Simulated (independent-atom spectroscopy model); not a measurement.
Ion backscattering of LaYC₃

Material: LaYC₃, density 5.616 g/cm³ (from a DFT-relaxed cell). Simulated ion backscattering from a thin film (Rutherford cross sections with L'Ecuyer screening, mean atomic weights, no energy loss or resonances); ideal resolution, and atoms about as light as the ion give no peak.

Conditions: 2 MeV ⁴He ions, scattering angle 160°.

| energy (keV) | assignment | relative intensity | kinematic factor | cross section (b/sr) |
| --- | --- | --- | --- | --- |
| 521 | C | 2.7 | 0.2604 | 0.0397 |
| 1679 | Y | 46.9 | 0.8396 | 2.07 |
| 1788 | La | 100.0 | 0.8942 | 4.42 |

**Question.** How do the shares of the listed intensity compare with the atomic fractions?

**Answer.** La: 66.8 % of the intensity, 20.0 % of the atoms; Y: 31.4 % of the intensity, 20.0 % of the atoms; C: 1.8 % of the intensity, 60.0 % of the atoms. The Rutherford cross section grows roughly as Z².
